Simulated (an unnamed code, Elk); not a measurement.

```
Tl F
1.0
     0.00000    2.74750    3.04000
     2.59000    0.00000    3.04000
     2.59000    2.74750    0.00000
Tl F
1 1
Direct
  0.00000 0.00000 0.00000
  0.50000 0.50000 0.50000
```

Atom numbers follow the list: Tl1, F2.

The geometry is COD entry 1010462, unchecked; take it as a test cell. It is an old determination, and later ones may differ.

The calculation used DFT, PBE, all-electron APW+lo, Dirac cores, scalar-relativistic bands in Elk 11.2.3 with local patches.


Sphere radii are held at Tl 2.63, F 1.88 bohr in all runs.

| run | gap on the k mesh (eV) | sphere charge Tl1 (e) | Vzz Tl1 (10²¹ V/m²) | sphere charge F2 (e) | Vzz F2 (10²¹ V/m²) |
| --- | --- | --- | --- | --- | --- |
| base (PBE) | 1.94 | 79.128 | ? | 8.766 | -0.21 |
| functional revPBE | ? | 79.138 | 13.64 | 8.778 | -0.28 |
| functional LDA | ? | 79.118 | 13.62 | 8.735 | -0.19 |
| TB-mBJ exchange potential | 2.97 | 79.164 | – | 8.940 | – |

Give the missing entry: row "functional revPBE", column "gap on the k mesh (eV)".

2.06.

Fill in "Vzz Tl1 (10²¹ V/m²)" for the row "base (PBE)".

13.49.

Give the missing entry: row "functional LDA", column "gap on the k mesh (eV)".

1.79.

TB-mBJ is a potential without an energy functional, made for band gaps.
